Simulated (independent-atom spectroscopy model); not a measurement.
## LiV₃P₅O₁₉: ion backscattering

Material: LiV₃P₅O₁₉, density 2.54 g/cm³ (from a DFT-relaxed cell). Calculated for a thin film: kinematic factor at the mean atomic weight, Rutherford cross section in the laboratory frame with L'Ecuyer screening, area = atoms × cross section. Energy loss, isotope splitting and nuclear resonances are left out, resolution is ideal, and atoms about as light as the ion give no peak.

Conditions: 0.1 MeV ¹H ions, scattering angle 120°.

| energy (keV) | assignment | relative intensity | kinematic factor | cross section (b/sr) |
| --- | --- | --- | --- | --- |
| 64.5 | Li | 0.57 | 0.6447 | 2.02 |
| 82.8 | O | 78.2 | 0.8277 | 14.6 |
| 90.7 | P | 71.9 | 0.9070 | 50.8 |
| 94.2 | V | 100.0 | 0.9424 | 118 |

Question: How do the shares of the listed intensity compare with the atomic fractions?

Answer: V: 39.9 % of the intensity, 10.7 % of the atoms; O: 31.2 % of the intensity, 67.9 % of the atoms; P: 28.7 % of the intensity, 17.9 % of the atoms; Li: 0.2 % of the intensity, 3.6 % of the atoms. The Rutherford cross section grows roughly as Z².
